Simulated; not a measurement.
Monolayer W2CCl2 (M2XT2 MXene (hcp sites)-type, P-3m1 in the vacuum cell, 5 atoms) under equal strain ε along x and y, atoms relaxed, PBE (plane waves, PAW). Strained cells keep size and symmetry, so buckling is not allowed; words on stability below refer to the unstrained layer.

```json
[
 {"ε (%)": "-4", "tension xx (N/m)": "-14.18"},
 {"ε (%)": "-2", "tension xx (N/m)": "?"},
 {"ε (%)": "0", "tension xx (N/m)": "0.00"},
 {"ε (%)": "2", "tension xx (N/m)": "5.62"},
 {"ε (%)": "4", "tension xx (N/m)": "9.81"}
]
```

Task: Fit the shown tensions and predict the withheld one.

Result: A parabola gives σ = 0.07 + 300.5ε + (-1404)ε² N/m, whose slope estimates C11 + C12. At ε = -0.02 that is -6.50 N/m. The run itself gave -6.48 N/m.

The layer was typed in or built on a layer type; whether it exists free-standing was not checked. The PBE relaxation kept the symmetry of its start; whether a distortion lowers the energy is not shown. The run is not spin-polarised. Spin–orbit coupling is left out wherever it is not named.

Potentials: the later of the program's two PAW sets.
